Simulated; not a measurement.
# Calculated with an electronic-structure code: Cr2SiO4, relaxation

The input file (plane waves):

```yaml
crystal:
  lattice:
    - [0.0, 5.58098156, 4.79100357]
    - [2.84944921, 0.0, 4.79100357]
    - [2.84944921, 5.58098156, 0.0]
  atoms:
    - { symbol: Cr, position: [0.48166, 0.48166, 0.76834], spin: 3.0 }
    - { symbol: Cr, position: [0.76834, 0.76834, 0.48166], spin: 3.0 }
    - { symbol: Cr, position: [0.51834, 0.51834, 0.23166], spin: 3.0 }
    - { symbol: Cr, position: [0.23166, 0.23166, 0.51834], spin: 3.0 }
    - { symbol: Si, position: [0.125, 0.125, 0.125], spin: 0.0 }
    - { symbol: Si, position: [0.875, 0.875, 0.875], spin: 0.0 }
    - { symbol: O, position: [0.32268, 0.13702, 0.7757], spin: 0.0 }
    - { symbol: O, position: [0.13702, 0.32268, 0.2646], spin: 0.0 }
    - { symbol: O, position: [0.2646, 0.7757, 0.13702], spin: 0.0 }
    - { symbol: O, position: [0.7757, 0.2646, 0.32268], spin: 0.0 }
    - { symbol: O, position: [0.67732, 0.86298, 0.2243], spin: 0.0 }
    - { symbol: O, position: [0.86298, 0.67732, 0.7354], spin: 0.0 }
    - { symbol: O, position: [0.7354, 0.2243, 0.86298], spin: 0.0 }
    - { symbol: O, position: [0.2243, 0.7354, 0.67732], spin: 0.0 }
  symmetry: { detect: false, time_reversal: true }
kpoints:
  mp_grid: { grid: [4, 4, 4], shift: [0, 0, 0] }
magnetization:
  spin_polarized: true
scf:
  occupations: { method: fermi_dirac, width: 0.05 }
  lower_state_search: "off"
hamiltonian:
  pseudopotentials: { kind: paw }
  xc: pbe
  hubbard: { projectors: atomic, sites: [{ species: Cr, l: d, u_eff: 4.54 }] }
basis:
  ecutwfc: 420
  fft_grid_basis: typed
relax:
  max_steps: 60
  cell: { p_target: 0.0 }
  f_tol: 0.03
output:
  forces: true
  stress: true
  eigenvalues: true
  bader: true
  populations: true
  elf: true
  write_potential: true
  volumetric_format: npy
  dos:
    e_range: [-12, 8]
    de: 0.05
    projected: { site_lists: { Cr: [Cr], O: [O], Si: [Si] } }
checkpoint:
  read: saved_state
```

Run with:

```bash
dft run input.yaml --threads 2 --pin off --max-ram 4096MiB --backend cpu --events-out ev --progress --plain --runs-dir out
```

Origin of the cell: a database entry, scaled a little.

The saved state is a converged single point of the same cell, with its larger moments on Cr1 down, Cr2 up, Cr3 up, Cr4 down.

The program first moved the atoms by about 0.01 Å at random, to leave a saddle point that the symmetry would hold.

Steps («new basis» is an SCF on plane waves selected anew at the same cell):

| step | ΔF (meV/atom) | max force component (eV/Å) | P (GPa) | volume (Å³) | SCF iterations | step was |
| --- | --- | --- | --- | --- | --- | --- |
| 1 | 0.0 | 0.446 | 11.71 | 152.38 | 8 | accepted |
| 2 | -27.6 | 0.319 | 3.73 | 162.89 | 7 | accepted |
| 3 | -30.4 | 0.193 | 0.99 | 165.73 | 7 | accepted |
| 4 | -31.6 | 0.063 | 0.58 | 164.43 | 8 | accepted |
| 5 | -31.6 | 0.023 | -0.10 | 165.46 | 6 | accepted |
| 6 | -31.7 | 0.001 | 0.00 | 165.45 | 5 | accepted |
| 7 | -38.2 | 0.002 | 0.91 | 165.45 | 8 | new basis |
| 8 | -38.4 | 0.007 | 0.19 | 167.48 | 6 | accepted |
| 9 | -38.2 | 0.004 | -0.08 | 168.34 | 7 | accepted |
| 10 | -38.1 | 0.032 | 0.01 | 168.34 | 7 | rejected |
| 11 | -38.2 | 0.001 | 0.00 | 168.19 | 11 | accepted |
| 12 | -39.1 | 0.001 | 0.05 | 168.19 | 6 | new basis |
| 13 | -39.0 | 0.001 | 0.01 | 168.50 | 6 | accepted |
| 14 | -39.1 | 0.001 | 0.01 | 168.50 | 6 | new basis |

The starting structure.

Space group Fddd (No. 70); the run's cell has a = 7.355 Å, b = 5.574 Å, c = 6.266 Å, α = 76.56°, β = 47.49°, γ = 55.96°. Shortest distances: O–Si 1.63 Å, Cr–O 2.00 Å, O–O 2.56 Å, Cr–Cr 2.75 Å, Cr–Si 3.16 Å.

The relaxed structure.

Space group Fddd (No. 70); the run's cell has a = 7.680 Å, b = 5.870 Å, c = 6.407 Å, α = 77.30°, β = 48.22°, γ = 54.48°. Shortest distances: O–Si 1.65 Å, Cr–O 2.05 Å, O–O 2.60 Å, Cr–Cr 3.04 Å, Cr–Si 3.25 Å.

```
CELL_PARAMETERS angstrom
0.00004 5.72573 5.11783
2.87508 0.00004 5.11781
2.87514 5.72575 0.00001
ATOMIC_POSITIONS crystal
Cr 0.47699 0.47619 0.77363
Cr 0.77416 0.77337 0.47645
Cr 0.52413 0.52334 0.22648
Cr 0.22695 0.22616 0.52366
Si 0.12555 0.12476 0.12506
Si 0.87557 0.87477 0.87505
O 0.31648 0.13251 0.78195
O 0.13331 0.31569 0.26948
O 0.26997 0.78164 0.13281
O 0.78243 0.26917 0.31601
O 0.68463 0.86701 0.21816
O 0.86781 0.68384 0.73062
O 0.73115 0.21789 0.86729
O 0.21868 0.73036 0.68410
```

* Free energy lowered by: 39.1 meV/atom
* Volume change: 10.58 %
* Final pressure: 0.01 GPa
* Relaxation steps listed: 14
* Gap on the mesh: 2.45 eV
* Site moments at the end (small spheres, which read low): Cr1 -3.1, Cr2 +3.1, Cr3 +3.1, Cr4 -3.1 μB
* Total moment: 0.00 μB


Time: 15 min on 2 threads of Arm Neoverse V2, with other jobs on the host, peak memory 1.1 GiB, from a saved density.
